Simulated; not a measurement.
The relaxed structure here is a generated cell of HgTe: the first start was made by placing the elements on the sites of a structure type, and the end was not matched to a known phase here, so it may be hypothetical. Known forms of HgTe include space group No. 216.

One stationary structure of HgTe. Computed with r2SCAN (plane waves to 500 eV, PAW, scalar-relativistic).

```
CELL_PARAMETERS angstrom
      1.59131     0.91874     6.81759
     -1.59131     0.91874     6.81759
      0.00000    -1.83748     6.81759
ATOMIC_POSITIONS crystal
  Hg 0.00000 0.00000 0.00000
  Te 0.50000 0.50000 0.50000
```

Find the space group and the Wyckoff positions (tolerance 0.01 Å).

Space group R-3m, hexagonal axes (No. 166); a = b = 3.1826 Å, c = 20.4528 Å, α = β = 90.00°, γ = 120.00°

```
atom  site  symmetry       x       y       z
----  ----  --------  ------  ------  ------
Hg      3a       -3m  0.0000  0.0000  0.0000
Te      3b       -3m  0.0000  0.0000  0.5000
```

Give the shortest distances between elements (the closest pairs, up to four, under 3.6 Å).

Hg–Hg 3.18 Å; Te–Te 3.18 Å.

The volume per atom is 29.90 Å³. The band gap comes out as no gap (metallic). The density of states at the Fermi level is about 0.79 states/eV/atom (0.05 eV Fermi–Dirac broadening, 17×17×17 k-mesh).

No spin polarisation in the result.

The run could not lose the symmetry of its start, so the end can be a saddle point.

All atoms sit on sites fixed by symmetry, so only the cell could relax.
